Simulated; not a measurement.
Values for one crystal, relaxed and computed with PBE in a plane-wave PAW code; other levels are named.

- Volume per atom = 23.74 Å³
- Band gap = 0.29 eV (smallest direct gap 0.29 eV)
- Electron effective mass = 0.26, 0.26, 0.34 mₑ (principal values)
- Valence-band maximum = on the K–Γ line, 94 % of the way from K
- Formation energy from the elements (no fitted shifts) = -1.70 eV/atom
- Conduction-band minimum = at Γ

Problem. Pick the material that matches.
A. K2S, anti-fluorite
B. BaTiS3, P6_3cm (Pearson symbol hP30)
C. PtS2, CdI2 type
D. BaF2, fluorite

Solution. B, BaTiS3, P6_3cm (Pearson symbol hP30)

The start of the workflow was typed in or built on a structure type; neither database checked (COD, Materials Project) lists it. COD files the formula under space group No. 194, so this cell is another polymorph or a model. Whether it is the stable phase at ambient conditions was not checked. The cell was relaxed with PBE under the symmetry of its start; whether a distortion lowers the energy is not shown. The workflow began spin-polarised and lost its moments. The references are the lowest solids computed at this level, not always the standard phases. Spin–orbit coupling is left out wherever it is not named.

Potentials: the later of the program's two PAW sets.
